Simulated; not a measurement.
ZrIr in space group Cmcm (No. 63; Zr on 4c, Ir on 4c) at seven volumes, LDA (plane waves, PAW), shape and atoms relaxed at each. One row is withheld.

```json
[
 {"V (Å³/atom)": "15.864", "P (GPa)": "23.73"},
 {"V (Å³/atom)": "16.387", "P (GPa)": "14.56"},
 {"V (Å³/atom)": "16.910", "P (GPa)": "?"},
 {"V (Å³/atom)": "17.433", "P (GPa)": "0.00"},
 {"V (Å³/atom)": "17.956", "P (GPa)": "-5.70"},
 {"V (Å³/atom)": "18.479", "P (GPa)": "-10.52"},
 {"V (Å³/atom)": "19.002", "P (GPa)": "-14.45"}
]
```

**Question.** Fit the shown pressures and predict the withheld one.

**Answer.** P = (3/2)B₀(x^(7/2) − x^(5/2))[1 + (3/4)(B′ − 4)(x − 1)] with x = (V₀/V)^(2/3). Least squares on the six rows gives V₀ = 17.432 Å³/atom, B₀ = 204 GPa, B′ = 4.49. At V = 16.910, x = 1.0205 and P = 6.64 GPa. The run itself gave 6.70 GPa.

The start of the workflow was typed in or built on a structure type; the Crystallography Open Database copy checked does not list it. COD files the formula under space group No. 221, so this cell is another polymorph or a model. Whether it is the stable phase at ambient conditions was not checked. Symmetry was held in the LDA relaxation; its stability against distortions is not shown here. No spin polarisation was allowed. Scalar-relativistic: spin–orbit coupling is off unless named, which matters more the heavier the elements.

Potentials: the earlier of the program's two PAW sets. The files were generated under PBE; for other functionals the program regenerates the frozen cores, and for LDA and PBEsol the local potential too.
